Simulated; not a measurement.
An input:

Input:
```yaml
crystal:
  lattice:
    - [4.8378865618, 0.0, 0.0]
    - [0.0, 4.8378865618, 0.0]
    - [0.0, 0.0, 4.8378865618]
  atoms:
    - { symbol: W, position: [0.25, 0.0, 0.5] }
    - { symbol: W, position: [0.75, 0.0, 0.5] }
    - { symbol: W, position: [0.0, 0.5, 0.25] }
    - { symbol: W, position: [0.0, 0.5, 0.75] }
    - { symbol: W, position: [0.5, 0.25, 0.0] }
    - { symbol: W, position: [0.5, 0.75, 0.0] }
    - { symbol: N, position: [0.0, 0.0, 0.0] }
    - { symbol: N, position: [0.5, 0.5, 0.5] }
kpoints:
  mp_grid: { grid: [9, 9, 9] }
  band_path:
    path:
      - [[0.0, 0.0, 0.0], [0.0, 0.5, 0.0], [0.5, 0.5, 0.0], [0.0, 0.0, 0.0], [0.5, 0.5, 0.5], [0.0, 0.5, 0.0]]  # Γ-X-M-Γ-R-X
      - [[0.5, 0.5, 0.5], [0.5, 0.5, 0.0]]  # R-M
    npoints: 18
basis: { xc_grid: 2 }
hamiltonian:
  xc: pbe
  pseudopotentials: { paw: { folder: ./paw }, kind: paw }
scf:
  n_extra_bands: 16
  convergence: { dr2_threshold: 0.0000000001 }
  occupations: { method: gaussian, width: 0.05 }
checkpoint: { write: metal.run }
output:
  forces: true
  stress: true
  eigenvalues: true
  cutoff_correction: 700 eV
  dos:
    e_range: [-15.0, 12.0]
    de: 0.05
    nscf_kmesh: { grid: [13, 13, 13] }
    projected: { site_lists: { cell: [N, W] } }
```

### Question
How many symmetry operations and irreducible k-points will the run report?

### Answer
48 operations, 35 of 729 k-points.

### Question
With a cutoff of 420 eV, how many plane waves at Γ?

### Answer
2205.

It took around 90 core-seconds (rough) on shared server cores.

Space group Pm-3n (A15 (Cr3Si type)). The start of the workflow was typed in or built on a structure type; neither database checked (COD, Materials Project) lists it. Its standing as an ambient phase is unchecked. The PBE relaxation kept the symmetry of its start; its stability against distortions is not shown here. The run is not spin-polarised. Its formation energy is positive at this level, so the cell may be metastable or incomplete. Scalar-relativistic: spin–orbit coupling is off unless named, which matters more the heavier the elements.

Potentials: the earlier of the program's two PAW sets.

The program is a plane-wave DFT code.
